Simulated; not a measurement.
How far is this Ga₃O₂ from the hull?

Theory: DFT PBE, scalar-relativistic, plane waves, PAW. All cells share a 420 eV cutoff and Γ-centred k meshes spaced at most about 0.3 Å⁻¹ (about 0.25 or finer for metals, 2π included). No spin polarisation.

The zero of energy is the elements' standard structures at the same level (O₂ as a molecule); no fitted shifts are applied.

Temperature and zero-point effects are left out. Weakly bound directions are ill-defined at this level, which has no dispersion term (Ga3O2 P4/mmm). In Ga3O2 P4/mmm an odd number of electrons in the primitive cell allows no gap without spin; a larger cell or a magnetic state could open one.

The competitors are the elements and 2 reference phases of this chemical system (from databases or known types: Ga2O, Ga2O3), relaxed at the same level; other known phases may be missing.

The candidate was reached from: random cell.

```
Ga O
1.0
     3.98549    0.00000    0.00000
     0.00000    3.98549    0.00000
     0.00000    0.00000    6.55111
Ga O
3 2
Cartesian
  1.9927 1.9927 3.2756
  0.0000 0.0000 1.6565
  0.0000 0.0000 4.8946
  0.0000 1.9927 3.2756
  1.9927 0.0000 3.2756
```

Question: Into what would it decompose?

Answer: Its formation energy is -0.535 eV/atom. The lowest competing mixture at this composition is this:

| phase | space group | source | share of atoms | ΔE_f (eV/atom) |
| --- | --- | --- | --- | --- |
| Ga | - | element | 0.3333 | -0.0013 |
| Ga2O3 | C2/m (No. 12) | Materials Project | 0.6667 | -1.823 |

The lowest database cell of Ga (-0.0013) lies slightly below the reference, hence the non-zero entry.

The mixture lies at -1.216 eV/atom, and the candidate lies 0.68 eV/atom above it. The candidate matches no cell in the subsets of the Crystallography Open Database and the Materials Project at hand. A phase this far over the hull is unlikely to be made.
